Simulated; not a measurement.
Crystals of one structure type (rock salt), relaxed and computed with r²SCAN in a plane-wave PAW code.

```csv
crystal,a (Å),ΔH_f (eV/atom)
SiC,4.028,0.52
TiC,4.328,-0.98
ZrC,4.711,-1.01
HfC,…,…
WC,4.365,0.31
```

Q: Fill in the missing entries.

A: 
- HfC, a (Å): 4.641
- HfC, ΔH_f (eV/atom): -1.08

Not the usual ambient phase: SiC, rock salt; WC, rock salt. All cells were relaxed under the symmetry of their starts (and spin orders); stability against distortions was not tested throughout. Rows with no word on spin ran without spin polarisation. Scalar-relativistic: spin–orbit coupling is off unless named, which matters more the heavier the elements.

Potentials: the later of the program's two PAW sets.

Formation energies count from the lowest solids of the elements computed at the same level, not from gases.
